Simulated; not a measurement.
HfO₂ (fluorite), relaxed with HSE06 (plane waves, PAW): a = 5.056 Å, b = 5.056 Å, c = 5.056 Å, α = 90.00°, β = 90.00°, γ = 90.00°.

- gap (eV): 5.41
- B₀ by P(V) fit (GPa): 271

**Question.** The same phase is relaxed and computed with r²SCAN in the same code. What are the cell and these values now?

**Answer.** a = b = c = 5.0585 Å, α = β = γ = 90.00°.

- gap (eV): 4.30
- B₀ by P(V) fit (GPa): 271

Not the usual ambient phase: HfO2, fluorite. All cells were relaxed under the symmetry of their starts (and spin orders); stability against distortions was not tested throughout. Rows with no word on spin ran without spin polarisation. Spin–orbit coupling is left out wherever it is not named.

Potentials: the later of the program's two PAW sets.

The program is a plane-wave DFT code.
